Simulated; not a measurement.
**SrMg: course of a relaxation**

All numbers below come from DFT PBEsol, scalar-relativistic, plane waves, PAW. (420 eV cutoff, 10×10×10 k-mesh, Gaussian smearing of 0.10 eV, no spin polarisation)

What was changed: biaxial strain in the a-b plane, c and atoms relaxed: -2.0 %.

Input:

```yaml
crystal:
  lattice:
    - [4.0461684146, 0.0, 0.0]
    - [0.0, 4.0461684146, 0.0]
    - [0.0, 0.0, 4.1782881996]
  atoms:
    - { symbol: Sr, position: [0.5, 0.5, 0.5] }
    - { symbol: Mg, position: [0.0, 0.0, 0.0] }
basis:
  ecutwfc: 420
kpoints:
  mp_grid: { grid: [10, 10, 10] }
hamiltonian:
  xc: pbesol
scf:
  occupations: { method: gaussian, width: 0.1 }
output:
  forces: true
  stress: true
  eigenvalues: true
relax:
  adjacent_minimum: "off"
  f_tol: 0.008
  max_steps: 40
  cell: { stress_tol: 0.05, fix: [a, b, gamma] }
```

F is the free energy. Steps run on the plane waves of an earlier cell, but the last one, and at times one on the way, on a freshly chosen basis, so a repeated geometry can differ a little in energy. The held parts of the cell keep their stress, so P needn't end at zero.

Steps:

```json
{"step": "1", "F − F(1) (eV)": "0.0000", "largest force component (eV/Å)": "0.000", "V (Å³/atom)": "34.202", "P (GPa)": "0.67"}
{"step": "2", "F − F(1) (eV)": "-0.0003", "largest force component (eV/Å)": "0.000", "V (Å³/atom)": "34.321", "P (GPa)": "0.59"}
{"step": "3", "F − F(1) (eV)": "-0.0006", "largest force component (eV/Å)": "0.000", "V (Å³/atom)": "34.511", "P (GPa)": "0.46"}
{"step": "4", "F − F(1) (eV)": "-0.0006", "largest force component (eV/Å)": "0.000", "V (Å³/atom)": "34.511", "P (GPa)": "0.46"}
```

Relaxed structure:

```yaml
crystal:
  lattice:
    - [4.04617, 0.00000, 0.00000]
    - [0.00000, 4.04617, 0.00000]
    - [0.00000, 0.00000, 4.21595]
  atoms:
    - { symbol: Sr, position: [0.50000, 0.50000, 0.50000] }
    - { symbol: Mg, position: [0.00000, 0.00000, 0.00000] }
```

The structure is tetragonal, space group P4/mmm (No. 123). The conventional cell has a = 4.046 Å, b = 4.046 Å, c = 4.216 Å, α = 90.00°, β = 90.00°, γ = 90.00°. Sr (site symmetry 4/mmm) has 8 Mg at 3.55 Å and 4 Sr at 4.05 Å as nearest neighbours. Mg (site symmetry 4/mmm) is surrounded by 8 Sr at 3.55 Å and 4 Mg at 4.05 Å.

The run converged. The run took about 15 core-seconds.